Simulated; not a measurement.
According to DFT-PBE with PAW potentials, CdSe in the rock salt structure (Fm-3m) relaxes to a = 5.737 Å. Cd has 6 nearest neighbours from 2.87 Å (octahedral); Se has 6 nearest neighbours from 2.87 Å (octahedral). Against the elements it lies at -0.48 eV/atom, with no fitted shifts.

Electronic character: metallic (no gap). Gap from PBE with spin–orbit coupling: none (metallic).

An equation-of-state fit gives a bulk modulus of 60.1 GPa. The relaxed-ion elastic constants in GPa are C11 = 103, C12 = 38.8, C44 = 25.3. The elastic constants imply a Debye temperature near 235 K. The highest mode at Γ lies at 82 cm⁻¹. Bader charges are Cd +0.79, Se -0.79 e.

This is a known high-pressure phase of the composition, computed here at zero pressure and temperature. Symmetry was held in the PBE relaxation; of distortions, only those at the zone centre were tested. As this level gives no gap, shear constants depend on the k-mesh and smearing (Fermi–Dirac, 0.1 eV here). As this level gives no gap, phonon frequencies hold no LO–TO term and depend on the k-mesh and smearing (Fermi–Dirac, 0.1 eV here). The references are the lowest solids computed at this level, not always the standard phases. Scalar-relativistic: spin–orbit coupling is off unless named, which matters more the heavier the elements.

Potentials: the later of the program's two PAW sets.
